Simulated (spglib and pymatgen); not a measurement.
# HfS2 in P-3m1

Space group P-3m1 (No. 164); a = 3.640 Å, b = 3.640 Å, c = 6.056 Å, α = 90.00°, β = 90.00°, γ = 120.00°

```csv
atom,site,symmetry,x,y,z
Hf,1a,-3m.,0.0000,0.0000,0.0000
S,2d,3m.,0.3333,0.6667,0.2360
```

**Question.** How many optical modes are there at Γ, of which symmetry, and which show in IR and Raman spectra?

**Answer.** Point group -3m, 3 atoms in the primitive cell, 9 modes. Γ = A1g + Eg + 2A2u + 2Eu. Acoustic: A2u + Eu. IR active: A2u + Eu. Raman active: A1g + Eg. Silent: none. (Labels as in phonopy's character tables, standard setting.)

**Question.** State what symmetry allows for the dielectric, piezoelectric and elastic tensors.

**Answer.** 
- Point group: -3m
- Centre of inversion: yes
- Chiral (Sohncke) group: no
- Spontaneous polarisation: forbidden
- Dielectric tensor: 2 independent; non-zero ε11, ε22, ε33
- Piezoelectric tensor: all zero
- Elastic tensor: 6 independent; non-zero C11, C12, C13, C14, C22, C23, C24, C33, C44, C55, C56, C66

(Cartesian frame: a along x, b in the xy plane; Voigt indices.)

Coordinates from mp-985829 of the Materials Project (computed, not measured). By spglib and pymatgen, symprec 0.01 Å.
